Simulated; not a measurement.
## BW₂ and its competing phases

All numbers below come from DFT PBE, scalar-relativistic, plane waves, PAW. All cells share a 420 eV cutoff and Γ-centred k meshes spaced at most about 0.3 Å⁻¹ (about 0.25 or finer for metals, 2π included). No spin polarisation.

The zero of energy is the elements' standard structures at the same level; no fitted shifts are applied.

Temperature and zero-point effects are left out. These runs have no spin–orbit coupling, which can matter for W.

The competitors are the elements and 5 reference phases of this chemical system (from databases or known types: B2W, B4W, B5W2, BW, BW2), relaxed at the same level; other known phases may be missing.

The candidate was reached from: random cell.

```
B W
1.0
     3.16489    0.00000    0.00000
     0.00000    3.16489    0.00000
     0.00000    0.00000    7.85791
B W
2 4
Direct
  0.00000 0.50000 0.86591
  0.50000 0.00000 0.13409
  0.00000 0.50000 0.58915
  0.50000 0.00000 0.41085
  0.00000 0.50000 0.14263
  0.50000 0.00000 0.85737
```

Task: Is it stable, and against what?

Result: Not the lowest form: another structure of the same formula lies lower. Its formation energy is -0.020 eV/atom. The lowest competing phase at this composition is this:

```tsv
phase	space group	source	share of atoms	ΔE_f (eV/atom)
BW2	I4/mcm (No. 140)	COD	1.0000	-0.263
```

The candidate lies 0.24 eV/atom above this phase. The candidate matches no cell in the subsets of the Crystallography Open Database and the Materials Project at hand. The margin is far too high for a likely synthesis.
